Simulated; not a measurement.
Te2Pt:
```xyz
3
Lattice="4.0434 0.0000 0.0000 -2.0217 3.5017 0.0000 0.0000 0.0000 5.3199" Properties=species:S:1:pos:R:3 pbc="T T T"
Te     0.0000     2.3345     1.3614
Te     2.0217     1.1672     3.9585
Pt     0.0000     0.0000     0.0000
```

Relaxed with r²SCAN+D4. Special points in fractions of this cell's reciprocal vectors: Γ (0.000, 0.000, 0.000); M (0.500, 0.000, 0.000); K (0.333, 0.333, 0.000); A (0.000, 0.000, 0.500); L (0.500, 0.000, 0.500); H (0.333, 0.333, 0.500).

### Question
List the band energies nearest the Fermi level at these points for r²SCAN+D4 with spin–orbit coupling (plane waves, PAW).

### Answer
In eV from the Fermi level; about four levels below and three above (degenerate sets whole), none deeper than 8.9 eV; points with the same levels are listed once.

```
k                    below                above
-  -----------------------  -------------------
Γ  -1.26 -1.26 -0.26 -0.26  0.95 0.95 1.09 1.09
M  -3.33 -3.33 -2.91 -2.91  0.17 0.17 2.41 2.41
K  -0.21 -0.21 -0.17 -0.17  2.73 2.73 6.88 6.88
A  -1.51 -1.51 -0.93 -0.93  2.04 2.04 2.29 2.29
L  -2.74 -2.74 -0.89 -0.89  0.46 0.46 1.43 1.43
H  -2.86 -2.86 -2.71 -2.71  2.18 2.18 2.42 2.42
```

Space group P-3m1. The cell was relaxed with r²SCAN+D4 under the symmetry of its start; of distortions, only those at the zone centre were tested. The run is not spin-polarised.

Potentials: the later of the program's two PAW sets.
